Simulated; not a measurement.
A starting guess for HfGe:

```xyz
6
Lattice="6.1313 0.0000 0.0000 -3.0657 5.3099 0.0000 0.0000 0.0000 4.9475" Properties=species:S:1:pos:R:3 pbc="T T T"
Hf     3.0657     0.0000     0.0000
Hf     1.5328     2.6549     0.0000
Hf    -1.5328     2.6549     0.0000
Ge     0.0000     0.0000     0.0000
Ge     0.0000     3.5399     2.4737
Ge     3.0657     1.7700     2.4737
```

### Question
What pressure does plane-wave PAW PBE find here?

### Answer
-11.1 GPa.

### Question
Cell and atoms are relaxed under the start's symmetry. What changes?

### Answer
The volume shrinks by 15.2 % and the energy changes by -221 meV/atom; space group P6/mmm. Structure at the end of this first relaxation, on a coarse k-mesh:
```xyz
6
Lattice="6.1548 0.0000 0.0000 -3.0774 5.3302 0.0000 0.0000 0.0000 4.1653" Properties=species:S:1:pos:R:3 pbc="T T T"
Hf     3.0774     0.0000     0.0000
Hf     1.5387     2.6651     0.0000
Hf    -1.5387     2.6651     0.0000
Ge     0.0000     0.0000     0.0000
Ge     0.0000     3.5535     2.0827
Ge     3.0774     1.7767     2.0827
```

The cell is a constructed one: a structure type filled with these elements; neither database checked (COD, Materials Project) lists it. Its standing as an ambient phase is unchecked. The PBE relaxation kept the symmetry of its start; its stability against distortions is not shown here. No spin polarisation was allowed. Spin–orbit coupling is left out wherever it is not named.

Potentials: the later of the program's two PAW sets.
